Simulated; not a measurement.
Input file for the unnamed code:

Unnamed-code input:
```yaml
crystal:
  lattice:
    - [3.0660799283, 0.0, 0.0]
    - [0.0, 3.0660799283, 0.0]
    - [0.0, 0.0, 3.0660799283]
  atoms:
    - { symbol: Sb, position: [0.0, 0.0, 0.0] }
kpoints:
  mp_grid: { grid: [13, 13, 13] }
basis: { xc_grid: 2 }
hamiltonian:
  xc: pbesol
  pseudopotentials: { kind: paw }
scf:
  occupations: { method: gaussian, width: 0.05 }
relax:
  f_tol: 0.002
  max_steps: 60
  cell: { stress_tol: 0.008 }
output: { eigenvalues: true }
```

Output (shortened):

```
Relaxation: its limit of steps is 60 (relax.max_steps)
Pseudopotentials: kind: paw
Pseudopotential: Sb, paw, valence charge 15
Functional definition: PBEsol
Crystal: 1 atoms, lattice volume = 28.824 Å³
Basis set: ecut = 420 eV, 587 PW (Γ), exchange–correlation on 48×48×48 points (8 copies of the dense FFT grid, shifted against one another)
Bands: 12, of which v1, the nominal top of the filled ones, is band 8 counted from 1 (7 counted from 0)
Symmetry: 48 space group operations
Space group: Pm-3m (ITA 221), of the structure as read, at distance tolerance 3.1e-5 Å
k-points: 84 of 2197
PAW frozen core: Sb, regenerated for the run's functional, and the local potential with it
Initial wavefunctions: pseudopotential atomic-orbital guess
Eigensolver: davidson
Functional: x = pbesol(κ = 0.804, μ = 0.12345679012345678), c = pbesol(β = 0.046)
SCF iter   1: F=—  HF=-6408.073052 eV  |F-HF|=—  |Δ(HF+E_count)|=         —  Δρ=2.23e-3  dr2=9.14e-4  ethr=1.77e-3  ⟨swp⟩=5.7  Hψ=5923  notcnv=0
all-band conjugate gradients solve this SCF's bands
preconditioner: auto → none
SCF iter   2: F=—  HF=-6408.071573 eV  |F-HF|=—  |Δ(HF+E_count)|=   1.48e-3  Δρ=9.56e-4  dr2=1.14e-4  ethr=6.09e-6  ⟨swp⟩=2.3  Hψ=1971  notcnv=0  defer=7
SCF iter   3: F=—  HF=-6408.071557 eV  |F-HF|=—  |Δ(HF+E_count)|=   1.57e-5  Δρ=1.67e-4  dr2=7.23e-6  ethr=7.58e-7  ⟨swp⟩=2.0  Hψ=1587  notcnv=0  defer=7
SCF iter   4: F=—  HF=-6408.071554 eV  |F-HF|=—  |Δ(HF+E_count)|=   3.88e-6  Δρ=1.02e-4  dr2=1.26e-6  ethr=4.82e-8  ⟨swp⟩=2.0  Hψ=1587  notcnv=0  defer=7
SCF iter   5: F=—  HF=-6408.071553 eV  |F-HF|=—  |Δ(HF+E_count)|=   3.99e-7  Δρ=3.66e-5  dr2=1.72e-7  ethr=8.42e-9  ⟨swp⟩=2.6  Hψ=1677  notcnv=0  defer=7
SCF iter   6: F=-6408.071553 eV  HF=-6408.071553 eV  |F-HF|=4.80e-9  |Δ(HF+E_count)|=   7.87e-8  Δρ=6.34e-6  dr2=4.96e-9  ethr=6.67e-10  ⟨swp⟩=6.3  Hψ=4130  notcnv=0
SCF 1 converged in 6 iterations: F = -6408.071553 eV  dr2 = 4.96e-9
relax step   1: F+E_penalty+E_count = -6408.07155303 eV  Δ(F+E_penalty+E_count) = +0.000e0 eV  max|allowed force component| = 0.000e0 eV/Å  Δτ_max = 0.0000 Å  P = -0.346 GPa  Ω = 28.824 Å³  (6 SCF iters, dr2 threshold 1.00e-7 eV, accepted)
density extrapolation: transplant  |δρ|_rms = 1.192e-2 e/Å³  SAD shift = 9.140e-3 e/Å³
Crystal: 1 atoms, lattice volume = 28.568 Å³
Initial density: handed on by an earlier stage of this run
Initial wavefunctions: those handed on with the density
iter 1 solved again at ethr=1.48e-7 eV; its pass at ethr=3.10e-3 eV (dr2=2.23e-5 eV) is discarded
SCF iter   1: F=—  HF=-6408.071706 eV  |F-HF|=—  |Δ(HF+E_count)|=         —  Δρ=1.98e-4  dr2=1.39e-5  ethr=1.48e-7  ⟨swp⟩=3.0  Hψ=8633  notcnv=0
preconditioner: auto → none
SCF iter   2: F=—  HF=-6408.071705 eV  |F-HF|=—  |Δ(HF+E_count)|=   4.25e-7  Δρ=9.46e-5  dr2=2.94e-6  ethr=9.26e-8  ⟨swp⟩=1.0  Hψ=1008  notcnv=0
SCF iter   3: F=-6408.071706 eV  HF=-6408.071706 eV  |F-HF|=6.48e-9  |Δ(HF+E_count)|=   2.53e-7  Δρ=1.19e-5  dr2=1.59e-8  ethr=6.67e-10  ⟨swp⟩=4.7  Hψ=4635  notcnv=0
SCF 2 converged in 3 iterations: F = -6408.071706 eV  dr2 = 1.59e-8
relax step   2: F+E_penalty+E_count = -6408.07170564 eV  Δ(F+E_penalty+E_count) = -1.526e-4 eV  max|allowed force component| = 0.000e0 eV/Å  Δτ_max = 0.0000 Å  P = +0.233 GPa  Ω = 28.568 Å³  energy of the carried Pulay correction = +5.850e-5 eV  (3 SCF iters, dr2 threshold 1.00e-7 eV, accepted)
density extrapolation: transplant  |δρ|_rms = 1.207e-2 e/Å³  SAD shift = 3.675e-3 e/Å³
Crystal: 1 atoms, lattice volume = 28.670 Å³
iter 1 solved again at ethr=2.73e-8 eV; its pass at ethr=3.10e-3 eV (dr2=4.09e-6 eV) is discarded
SCF iter   1: F=—  HF=-6408.071756 eV  |F-HF|=—  |Δ(HF+E_count)|=         —  Δρ=7.69e-5  dr2=2.15e-6  ethr=2.73e-8  ⟨swp⟩=3.0  Hψ=8498  notcnv=0
preconditioner: auto → none
SCF iter   2: F=—  HF=-6408.071756 eV  |F-HF|=—  |Δ(HF+E_count)|=   2.64e-7  Δρ=3.66e-5  dr2=4.55e-7  ethr=1.43e-8  ⟨swp⟩=1.0  Hψ=1008  notcnv=0
SCF iter   3: F=-6408.071756 eV  HF=-6408.071756 eV  |F-HF|=4.70e-10  |Δ(HF+E_count)|=   2.19e-8  Δρ=4.02e-6  dr2=1.72e-9  ethr=6.67e-10  ⟨swp⟩=5.2  Hψ=4097  notcnv=0
SCF 3 converged in 3 iterations: F = -6408.071756 eV  dr2 = 1.72e-9
relax step   3: F+E_penalty+E_count = -6408.07175560 eV  Δ(F+E_penalty+E_count) = -4.996e-5 eV  max|allowed force component| = 0.000e0 eV/Å  Δτ_max = 0.0000 Å  P = -0.002 GPa  Ω = 28.670 Å³  energy of the carried Pulay correction = +3.502e-5 eV  (3 SCF iters, dr2 threshold 1.00e-7 eV, accepted)
Crystal: 1 atoms, lattice volume = 28.670 Å³
Initial wavefunctions: pseudopotential atomic-orbital guess (no wavefunctions were taken with the density)
iter 1 solved again at ethr=1.83e-7 eV; its pass at ethr=3.10e-3 eV (dr2=2.75e-5 eV) is discarded
SCF iter   1: F=—  HF=-6408.071718 eV  |F-HF|=—  |Δ(HF+E_count)|=         —  Δρ=5.56e-6  dr2=1.81e-9  ethr=1.83e-7  ⟨swp⟩=3.0  Hψ=8517  notcnv=0
preconditioner: auto → none
SCF iter   2: F=—  HF=-6408.071717 eV  |F-HF|=—  |Δ(HF+E_count)|=   1.20e-6  Δρ=2.77e-6  dr2=5.71e-10  ethr=1.21e-11  ⟨swp⟩=3.6  Hψ=2199  notcnv=0
SCF iter   3: F=—  HF=-6408.071717 eV  |F-HF|=—  |Δ(HF+E_count)|=  6.15e-10  Δρ=1.39e-6  dr2=9.68e-11  ethr=3.81e-12  ⟨swp⟩=2.7  Hψ=1680  notcnv=0
SCF iter   4: F=—  HF=-6408.071717 eV  |F-HF|=—  |Δ(HF+E_count)|=  2.42e-10  Δρ=6.10e-7  dr2=1.52e-11  ethr=6.45e-13 (applied; sched 1.00e-12)  ⟨swp⟩=2.2  Hψ=1585  notcnv=0
SCF iter   5: F=—  HF=-6408.071717 eV  |F-HF|=—  |Δ(HF+E_count)|=  5.37e-11  Δρ=1.63e-7  dr2=2.46e-12  ethr=1.02e-13 (applied; sched 1.00e-12)  ⟨swp⟩=2.0  Hψ=1212  notcnv=0
SCF iter   6: F=—  HF=-6408.071717 eV  |F-HF|=—  |Δ(HF+E_count)|=  9.09e-13  Δρ=3.65e-8  dr2=3.01e-13  ethr=1.64e-14 (applied; sched 1.00e-12)  ⟨swp⟩=3.0  Hψ=1688  notcnv=0
SCF iter   7: F=-6408.071717 eV  HF=-6408.071717 eV  |F-HF|=1.82e-12  |Δ(HF+E_count)|=    0.00e0  Δρ=9.30e-10  dr2=6.12e-17  ethr=1.00e-12  ⟨swp⟩=5.3  Hψ=3682  notcnv=0
SCF 4 converged in 7 iterations: F = -6408.071717 eV  dr2 = 6.12e-17
relax step   4: F+E_penalty+E_count = -6408.07171685 eV  Δ(F+E_penalty+E_count) = +3.875e-5 eV  max|allowed force component| = 0.000e0 eV/Å  Δτ_max = 0.0000 Å  P = -0.002 GPa  Ω = 28.670 Å³  stress off target by 1.60e-3 GPa  SCF on the basis re-selected at this cell (its energy is not comparable with the rows above)  (7 SCF iters)
basis re-selected at this cell: Δ(F+E_penalty+E_count) = +3.875e-5 eV, ΔP = +0.001 GPa vs the last step
SCF converged after 7 iterations
Stability not checked (too_few_readings)
Free energy (F): -6408.071717 eV
Harris-Foulkes:  -6408.071717 eV  (|F-HF|=1.82e-12)
Internal energy: -6408.071286 eV  (E = F + TS)
E sigma→0 (E₀):  -6408.071501 eV
Entropy (-TS):   -0.000431 eV (-0.431 meV/atom)
Fermi energy:    10.481330 eV
--- Per-component energies (eV) ---
  E_band       = -160.244628
  E_kinetic    = 207.591033
  E_local      = -1541.010874  (includes V_loc(G=0)·N_el)
  E_nonlocal   = 364.093222
  E_hartree    = 699.953369
  E_xc         = -137.683597
  E_vxc        = -96.882982  (∫ρ·V_xc dr)
  E_paw        = -4499.594216  (= ΣΔE_a)
  E_vpaw       = -493.941763  (= ΣTr[D̂ρ^β])
  E_aug_tail   = -0.000002  (compensation charges beyond the density's cutoff)
  E_ewald      = -1501.752077
  E_core_change = 0.331857  (= ΣΔE_core)
  E_smearing   = -0.000431  (= −TS)
  E_closure    =  0.000000  (closes the sum)
  Σ components = -6408.071717   (vs F -6408.071717, Δ=0.00e0)
  [band-id]    e_kinetic+e_local+e_nonlocal+2·e_hartree+e_vxc+e_vpaw+e_augmentation_tail = -160.244629   (vs E_band -160.244628, Δ=-2.98e-7)
--- Forces (eV/Å), atoms counted from 1 ---
  atom   1  Sb     0.00000000     0.00000000     0.00000000
  max |Σ_I F_I| component: 0.0 eV/Å
--- Stress (GPa, compression-positive) ---
       -0.001605       0.000000       0.000000
        0.000000      -0.001605       0.000000
        0.000000       0.000000      -0.001605
  P = ⅓ Tr σ = -0.0016 GPa (-0.016 kbar)
  The stress holds the Pulay correction. Without it, at fixed plane waves, as pw.x and ABINIT print it: P = -0.0384 GPa
  The stress includes an estimate of the error left by incomplete SCF convergence (largest component 0.0000 GPa).
--- Band table (eV; the first three rows and the last of 84) ---
  k-point 0: bands = ["-18.7318", "-18.7318", "-18.5271", "-18.5271", "-18.5271", "-2.2757", "13.7980", "13.7980", "13.7980", "17.6272", "17.6272", "18.8118"]
  k-point 1: bands = ["-18.7313", "-18.7215", "-18.5301", "-18.5301", "-18.5269", "-2.1862", "12.6818", "13.8875", "13.8875", "17.7010", "18.2500", "19.5299"]
  k-point 2: bands = ["-18.7300", "-18.6932", "-18.5384", "-18.5384", "-18.5262", "-1.9199", "10.7447", "14.1479", "14.1479", "17.9218", "18.6478", "21.7318"]
  k-point 83: bands = ["-18.6347", "-18.6346", "-18.6346", "-18.4488", "-18.4488", "5.7186", "8.7668", "8.7668", "9.0011", "15.1417", "15.3834", "15.3834"]
  band table: 12 of 12 bands, residual norms ≤ 1.0e-3 eV
--- Relaxed structure (3 steps of the walk, 3 accepted, 1 SCFs on fresh bases) ---
  F+E_penalty+E_count = -6408.07171685 eV   max|allowed force component| = 0.000e0 eV/Å   (the final SCF, on the basis selected at the relaxed cell)
to start a new deck from the relaxed geometry:
  cell:  # Å, volume = 28.6703 Å³
    - [3.0606308629208088, 0.0, 0.0]
    - [0.0, 3.0606308629208088, 0.0]
    - [0.0, 0.0, 3.0606308629208088]
  atoms:
    - { symbol: Sb, position: [0.0, 0.0, 0.0] }
```

Cost: roughly 7 core-seconds on shared cores.

The first step of the workflow began from a Materials Project structure, measured or hypothetical; the Crystallography Open Database files this formula in space group No. 221, but the cells were not matched. It is not the phase usual at ambient conditions (space group No. 166). The PBEsol relaxation kept the symmetry of its start; whether a distortion lowers the energy is not shown. Scalar-relativistic: spin–orbit coupling is off unless named, which matters more the heavier the elements.

Potentials: the later of the program's two PAW sets.

The unnamed code is a plane-wave DFT program.
